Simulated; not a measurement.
**Structure search for DyTlO₂**

Level of theory: DFT PBE, scalar-relativistic, plane waves, PAW, and for the lanthanide a 4f-in-core norm-conserving potential. All cells share a 630 eV cutoff and Γ-centred k meshes spaced at most about 0.3 Å⁻¹ (about 0.25 or finer for metals, 2π included). No spin polarisation.

Energies over the elements count from the elements' standard structures at the same level (O₂ as a molecule), with no fitted energy shifts.

All energies are static (0 K, no zero-point motion). The comparison covers the computed candidates alone. Spin–orbit coupling, which can matter for Tl, is left out. Kohn–Sham gaps at this level usually fall short of measured ones. The missing spin–orbit coupling can work the other way here. The zero gap of P4/mmm at 19.6 Å³/atom may come from the functional, which often closes small gaps.

Invented guesses were relaxed alike, and ends that match in structure were merged. ΔE counts from the first row. Coordination counts O atoms around Dy and Tl (those within 1.25 times the shortest such distance or 1.15 times the sum of covalent radii, 1.27 where that leaves under three; the shortest distance is added where it exceeds 1.18 times the sum of covalent radii). The ends were matched against large subsets of the Crystallography Open Database and the Materials Project, so a missing match doesn't prove that a structure is unreported.

| # | reached from | type and space group | atoms | Å³/atom | coordination | ΔE (meV/atom) | gap on mesh (eV) | in databases |
| --- | --- | --- | --- | --- | --- | --- | --- | --- |
| 1 | random cell | P4/mmm (No. 123) | 4 | 17.0 | Dy 8, Tl 2 from 2.5 Å | 0 | 0.00 | no match |
| 2 | CoNiPt2 type (P4/mmm) | P4/mmm (No. 123) | 4 | 15.7 | Dy 8, Tl 8 from 3.1 Å | 35 | 0.28 | no match |
| 3 | random cell | P4/mmm (No. 123) | 4 | 19.6 | Dy 4, Tl 8 from 3.0 Å | 76 | 0.00 | no match |
| 4 | HfTiN2 type (P4/mmm) | P4/mmm (No. 123) | 4 | 16.3 | Dy 6, Tl 6 | 165 | 0.00 | no match |
| 5 | GaFeNi2 type (P4/mmm) | P4/mmm (No. 123) | 4 | 14.8 | Dy 8, Tl 8 from 2.7 Å | 425 | 0.00 | no match |
| 6 | SrFeO2 type (P4/mmm) | P4/mmm (No. 123) | 4 | 16.1 | Dy 8, Tl 4 | 611 | 0.00 | no match |

The lowest: Space group P4/mmm (No. 123), tetragonal, a = 3.047 Å, c = 7.315 Å. Around Dy lie 8 O at 2.45 Å and 4 Dy at 3.05 Å; around Tl lie 2 O at 2.50 Å and 4 Tl at 3.05 Å; O is surrounded by 1 O at 2.32 Å, 4 Dy at 2.45 Å, 1 Tl at 2.50 Å and 4 O at 3.05 Å. Its energy over the elements is −1.88 eV/atom. It lies below the elements, which doesn't yet make it stable against other compounds or structures. An observed structure of this formula, if there is one, may be missing.

```xyz
4
Lattice="3.0472 0.0000 0.0000 0.0000 3.0472 0.0000 0.0000 0.0000 7.3150" Properties=species:S:1:pos:R:3 pbc="T T T"
Dy    1.5236    1.5236    3.6575
Tl    0.0000    0.0000    0.0000
O     0.0000    0.0000    4.8153
O     0.0000    0.0000    2.4997
```

The second: Space group P4/mmm (No. 123), tetragonal, a = 3.042 Å, c = 6.784 Å. Around Dy lie 8 O at 2.47 Å, 4 Dy at 3.04 Å and 2 Tl at 3.39 Å; around Tl lie 4 Tl at 3.04 Å, 8 O at 3.06 Å and 2 Dy at 3.39 Å; O has 1 O at 2.43 Å, 4 Dy at 2.47 Å, 4 O at 3.04 Å and 4 Tl at 3.06 Å. Counting O atoms around Dy and Tl, the first has Dy 8, Tl 2 from 2.5 Å and the second has Dy 8, Tl 8 from 3.1 Å. Cells relaxed within their symmetry can be saddle points.

Space group P4/mmm (No. 123). a = 3.042 Å, b = 3.042 Å, c = 6.784 Å, α = 90.00°, β = 90.00°, γ = 90.00°
```csv
atom,site,symmetry,x,y,z
Dy,1a,4/mmm,0.0000,0.0000,0.0000
Tl,1b,4/mmm,0.0000,0.0000,0.5000
O,2h,4mm,0.5000,0.5000,0.8212
```

Some types were kept out of the candidates beforehand, so the set may lack a known form.

The lanthanide is trivalent by construction, without f bands, f moments or other valences. The reference runs of the other elements, and any phases without the lanthanide, used 420 eV, which shifts energies against them by under 10 meV/atom. The lanthanide's reference is the lowest of its hcp, dhcp and fcc cells.
